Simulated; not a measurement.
The elements of this relaxed trial crystal are hidden behind letters.

```
lattice vectors (Å)
   3.1802    1.8361    2.5763
  -3.1802    1.8361    2.5763
   0.0000   -3.6722    2.5763
fractional positions
X 0.8509 0.8509 0.8509
Z 0.3464 0.6569 0.8468
Z 0.6569 0.8468 0.3464
Z 0.1512 0.1512 0.1512
Z 0.8468 0.3464 0.6569
Q 0.6465 0.3502 0.1510
Q 0.3502 0.1510 0.6465
Q 0.1510 0.6465 0.3502
```

The calculation used DFT PBE, scalar-relativistic, plane waves, PAW. Plane waves to 420 eV, a 12×12×12 mesh through Γ for the 8-atom cell and 0.10 eV Gaussian smearing; no spin polarisation.

```
Space group                                 : R3 (No. 146)
Conventional cell                           : a = 6.360 Å, c = 7.729 Å
Volume per atom                             : 11.28 Å³
Density                                     : 6.39 g/cm³
Formation energy                            : −0.46 eV/atom
Gap on the 12×12×12 mesh of the 8-atom cell : 0 eV (a metal)
```

Energies are uncorrected and count from the elements' standard states at the same level.

Question: X is a d-block element of period 4, Z is a p-block element of period 3 and Q is a d-block element of period 4. Which elements are they?

Answer: X = Co, Z = Si, Q = Ni, so the formula is CoSi4Ni3. Density times volume gives a mean mass of 6.39 × 11.28/1.6605 = 43.4 u per atom, and this set has 43.4 u. Co is surrounded by 7 Si at 2.32–2.42 Å and 6 Ni at 2.77–2.78 Å; Si on a site of symmetry 1 has 5 Ni at 2.36–2.44 Å, 2 Co at 2.39–2.42 Å and 6 Si at 2.75–2.79 Å; Ni has 7 Si at 2.36–2.44 Å, 4 Ni at 2.75–2.76 Å and 2 Co at 2.77–2.78 Å; 1 more site not described. Other sets within the hints have nearly the same mass, so mass alone doesn't settle it; this one was computed.

Trial moments died out on the coarse mesh, so the last step has no spin; another magnetic start might hold. A later test with randomly moved atoms came back to the same energy, though modes that don't fit the test's cell weren't probed.

Wall time of the runs with 8 atoms in the input, where recorded: PBE single point (2 runs), 5.1 to 23 s each; PBE cell relaxation, 1.7 min. They ran on 4 threads of Arm Neoverse V2. Launch command: `dft run input.yaml --threads 4 --pin off --max-ram 8192MiB --backend cpu --events-out ev --progress --plain --runs-dir out`. This isn't a like-for-like benchmark. The hosts were shared, so the times are rough. The program was a development build.
